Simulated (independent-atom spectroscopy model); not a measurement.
**Angle-resolved photoemission from 0.8 nm Si on Al₂O₃**

Calculated: angle-resolved photoelectron peak ratio of a uniform film on a substrate, with effective attenuation lengths from TPP-2M inelastic mean free paths (nominal band gaps) corrected for elastic scattering by the single-scattering albedo, Dirac-Hartree-Slater cross sections, magic-angle geometry in the dipole approximation. Angles are from the surface normal. Film Si (2.27 g/cm³) on Al₂O₃ (3.95 g/cm³), photon energy 1253.6 eV, peaks Si 2s (film) and O 1s (substrate).

Attenuation lengths: 2.35 nm for the film peak in the film, 1.64 nm for the substrate peak in the film and 1.62 nm in the substrate.

The ratio is R = R∞·[1 − exp(−d/(L_f cos θ))]/exp(−d/(L_s cos θ)), with L_f and L_s the first two lengths and R∞ = 0.3056 the ratio of the bulk signals, which holds the third.

| emission angle (°) | film/substrate ratio |
| --- | --- |
| 0 | 0.143 |
| 10 | 0.146 |
| 20 | 0.156 |
| 30 | 0.174 |
| 40 | 0.207 |
| 45 | 0.233 |
| 50 | 0.268 |
| 55 | 0.320 |
